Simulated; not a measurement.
What DFT gives for CsGdS2

```xyz
4
Lattice="2.0900 3.5230 -0.0046 -1.9687 3.4530 0.0598 -2.1345 1.1897 7.8807" Properties=species:S:1:pos:R:3 pbc="T T T"
Cs   -1.9375    7.8974    7.7091
Gd   -0.2668    2.3914    3.8741
S    -1.7790    3.7535    5.6616
S     0.2980    4.7248    2.5451
```

Level: PBE, spin-orbit coupling; 420 eV; 5×6×3 (shifted by 0, 0.5, 0 steps) mesh; fermi-dirac occupations (width 0.1 eV); the program, fixed geometry.

Magnetic state (reached from a saved solution, and it need not be the lowest): Gd2 along (-0.76, 0.20, 0.62).

Task: How is the charge shared?

Result: Bader charges in e: Cs +0.74, Gd +1.76, S -1.25. In the mean Gd gives up most and S takes most.

Task: What is the character of the valence top and the conduction bottom?

Result: Within 0.7 eV of the edges, the states project mainly on S p (83 %) below the gap and on Gd f (94 %) above it.

Task: What is the band gap?

Result: The gap on the k mesh is 1.86 eV; the mesh may miss the band edges, so the true gap of this level can be smaller.

Task: Give the spin moments.

Result: Gd2 6.93 μB of spin moment in Bader basins; net size 6.95 μB a cell.

Task: Where is the largest force?

Result: The largest is on Gd2: 3.72 eV/Å, components (2.71, 1.39, 2.15). It makes 171° with the line to a nearest neighbour, S4 at 2.34 Å, pointing away from it.

Origin: a strained cell with displaced atoms, so it need not be a known compound. Caveats: an odd or shifted mesh can miss the band edges, so this level's true gap may be smaller; atoms or cell far from equilibrium; the SCF threshold is loose for a stress; f shells without a U or exact exchange are poorly placed.

The run behind this (4 atoms in its input) needed 4 min (wall time) on 2 threads of Arm Neoverse V1, with a peak memory of 1.3 GiB. Command: `dft run input.yaml --threads 2 --pin off --max-ram 5120MiB --backend cpu --events-out ev --progress --plain --runs-dir out`. The host was shared, so the time is rough. The program was a development build.
